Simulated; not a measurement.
CsCaH3 (cubic perovskite, Pm-3m), the unnamed program at the PBEsol level (PAW). The conduction-band minimum lies at M, with 3 equivalent valleys. Second derivatives d²E/dk² of the lowest band at one valley (eV·Å²), along Cartesian directions:

```json
[
 {"direction": "[100]", "d²E/dk²": "16.86"},
 {"direction": "[010]", "d²E/dk²": "17.87"},
 {"direction": "[001]", "d²E/dk²": "17.87"},
 {"direction": "[110]", "d²E/dk²": "17.36"},
 {"direction": "[101]", "d²E/dk²": "17.36"},
 {"direction": "[011]", "d²E/dk²": "17.87"}
]
```

Question: Find the principal effective masses, the density-of-states mass and the conductivity mass.

Answer: Off-diagonal terms follow from H_xy = H[110] − (H_xx + H_yy)/2, and m*/mₑ = 7.620 eV·Å² over each eigenvalue: 0.43, 0.43, 0.45. One valley's DOS mass (m₁m₂m₃)^(1/3) = 0.43, conductivity mass 3/(Σ 1/mᵢ) = 0.43 mₑ.

Question: What effective density of states Nc follows at 300 K for parabolic valleys?

Answer: Nc = 2.509e19 × 3 × (0.43)^(3/2) ≈ 2.1e19 cm⁻³.

The first step of the workflow began from a Materials Project structure, measured or hypothetical; the Crystallography Open Database copy checked does not list it. Its standing as an ambient phase is unchecked. Symmetry was held in the PBEsol relaxation; whether a distortion lowers the energy is not shown. Spin–orbit coupling is left out wherever it is not named.

Potentials: the later of the program's two PAW sets.

Edges and masses are those of Kohn–Sham bands, whose gap is no quasiparticle gap.
